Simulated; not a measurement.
A generated cell, not matched to a known phase here, of Be$_{3}$As$_{2}$: P6₃/mmc (No. 194), hP10; a = b = 3.7265 Å, c = 12.5338 Å, α = β = 90.00°, γ = 120.00°; Be 4f (0.333, 0.667, 0.073); Be 2b (0.000, 0.000, 0.250); As 2a (0.000, 0.000, 0.000); As 2c (0.333, 0.667, 0.250). Level of theory: PBEsol (plane waves to 420 eV, PAW, scalar-relativistic). Element references, the lowest calculated here: Be (P6₃/mmc), As (R-3m).

Total energies (eV/atom, σ → 0; comparable only within this code, potentials and settings):

| phase | E (eV/atom) |
|---|---|
| Be3As2 (P6₃/mmc) | -1979.409 |
| Be (P6₃/mmc) | -90.351 |
| As (R-3m) | -4813.025 |

What is the formation energy of this P6₃/mmc form of Be3As2 from the elements?

E_f = -1979.409 − [3 × (-90.351) + 2 × (-4813.025)] / 5 = 0.01 eV/atom (0.1 eV per formula unit).

A lower structure of this composition may exist, and whether it forms at all is not checked here.

Static energies, no anion corrections, no zero-point energy. Values are rounded to 0.01 eV/atom. Not shown to be the ambient phase of their composition (a lower form may be missing, and a cell relaxed within its start's symmetry can be a saddle point): Be3As2 (P6₃/mmc). The compounds carry no spin polarisation.
